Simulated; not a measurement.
CeO₂ (fluorite, space group No. 225), DFT-r²SCAN with PAW potentials: ε∞ = 6.94, cell volume 40.19 Å³. Infrared-active transverse modes:

```json
[
 {"ω_TO (cm⁻¹)": "267.3", "oscillator strength S_xx (e²/amu)": "1.260"}
]
```

Problem. Compute the static dielectric constant.

Solution. Each mode adds (4.921e7/V) S/ω²: 21.58. So ε0 = 28.5.

Problem. What LO frequency does the Lyddane–Sachs–Teller relation give?

Solution. ω_LO = ω_TO √(ε0/ε∞) = 542 cm⁻¹.

Space group Fm-3m (fluorite). Symmetry was held in the r²SCAN relaxation; phonons on a q-mesh show no instability. The workflow began spin-polarised and lost its moments. The volume moved by -22 % from the start of the relaxation. The 4f shell is in the valence. No Hubbard U is applied. Spin–orbit coupling is left out wherever it is not named.

Potentials: the later of the program's two PAW sets.
